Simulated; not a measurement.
A geometry of Bi away from equilibrium: step 11 of the relaxation of a generated cell, Bi placed in the AFLOW prototype A_hP6_194_h (as in C). Calculation: PBE (plane waves to 420 eV, PAW, scalar-relativistic). Γ-centred k-mesh 5×5×8 on the run's cell (coarser than for final values), Fermi–Dirac smearing 0.05 eV.

```xyz
6
Lattice="8.5886 0.0000 0.0000 -4.2943 7.4379 0.0000 0.0000 0.0000 5.4177" Properties=species:S:1:pos:R:3:forces:R:3 pbc="T T T" free_energy=-74393.801 pressure_GPa=2.2
Bi     0.0000     6.7170     1.3544    0.0000    0.0161    0.0000
Bi     2.7715     3.3585     4.0633   -0.0140    0.0081    0.0000
Bi    -1.5228     4.0794     1.3544   -0.0140   -0.0081    0.0000
Bi     4.2943     0.7209     4.0633    0.0000   -0.0161    0.0000
Bi     1.5228     4.0794     1.3544    0.0140   -0.0081    0.0000
Bi     5.8171     3.3585     4.0633    0.0140    0.0081    0.0000
```

Positions in Å, forces in eV/Å, free energy of the cell in eV (comparable only within this code, potentials and settings). Largest force: 0.02 eV/Å, on Bi1, Bi2, Bi3, Bi4, Bi5, Bi6 (atoms numbered as listed); the geometry lies 0.15 to 0.16 eV/atom (the two k-meshes of the run give this range) above the end of its relaxation.

No spin polarisation in the result.

The run could not lose the symmetry of its start, so the end can be a saddle point.

The end of the path is a generated cell of Bi: the first start was made by placing the elements on the sites of a structure type, and the end was not matched to a known phase here, so it may be hypothetical. Known forms of Bi include space group No. 166.
